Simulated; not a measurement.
ScSi:
Space group Pm-3m (No. 221); a = b = c = 3.2822 Å, α = β = γ = 90.00°

```tsv
atom	site	symmetry	x	y	z
Sc	1a	m-3m	0.0000	0.0000	0.0000
Si	1b	m-3m	0.5000	0.5000	0.5000
```

Relaxed with PBEsol.

**Question.** Decompose the optical modes at the zone centre into irreducible representations, and say which are infrared and Raman allowed.

**Answer.** Point group m-3m: Γ_opt = T1u. Infrared: T1u. Raman: none.

**Question.** Assign frequencies (DFPT, PBEsol (plane waves, PAW)).

**Answer.** T1u 251 cm⁻¹.

The cell is a constructed one: a structure type filled with these elements; neither database checked (COD, Materials Project) lists it. Its standing as an ambient phase is unchecked. The cell was relaxed with PBEsol under the symmetry of its start. At this level the phase is mechanically unstable. The run is not spin-polarised. As this level gives no gap, phonon frequencies hold no LO–TO term and depend on the k-mesh and smearing (Fermi–Dirac, 0.1 eV here).

Potentials: the earlier of the program's two PAW sets. The files were generated under PBE; for other functionals the program regenerates the frozen cores, and for LDA and PBEsol the local potential too.
